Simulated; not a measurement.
GaP:
```
CELL_PARAMETERS angstrom
      0.00000     2.54373     2.54373
      2.54373     0.00000     2.54373
      2.54373     2.54373     0.00000
ATOMIC_POSITIONS crystal
  Ga 0.00000 0.00000 0.00000
  P  0.50000 0.50000 0.50000
```

Relaxed with PBEsol. Special points in fractions of this cell's reciprocal vectors: Γ (0.000, 0.000, 0.000); X (0.500, 0.000, 0.500); U (0.625, 0.250, 0.625); K (0.375, 0.375, 0.750); L (0.500, 0.500, 0.500); W (0.500, 0.250, 0.750).

Task: List the band energies nearest the Fermi level at these points for PBEsol with spin–orbit coupling (plane waves, PAW).

Result: In eV from the Fermi level; about four levels below and three above (degenerate sets whole), none deeper than 8.9 eV; points with the same levels are listed once.

| k | below | above |
|---|---|---|
| Γ | -0.08 -0.08 | 0.03 0.03 0.03 0.03 |
| X | -2.86 -2.86 -2.79 -2.79 | 3.16 3.16 11.15 11.15 |
| U | -2.10 -2.10 -0.23 -0.23 | 5.81 5.81 7.33 7.33 |
| L | -8.11 -8.11 | 0.17 0.17 0.20 0.20 |
| W | -4.91 -4.91 -4.89 -4.89 | 2.71 2.71 4.63 4.63 |

Space group Fm-3m (rock salt). The start of the workflow was typed in or built on a structure type; neither database checked (COD, Materials Project) lists it. It is not the phase usual at ambient conditions (space group No. 216). Symmetry was held in the PBEsol relaxation; of distortions, only those at the zone centre were tested.

Potentials: the earlier of the program's two PAW sets. The files were generated under PBE; for other functionals the program regenerates the frozen cores, and for LDA and PBEsol the local potential too.
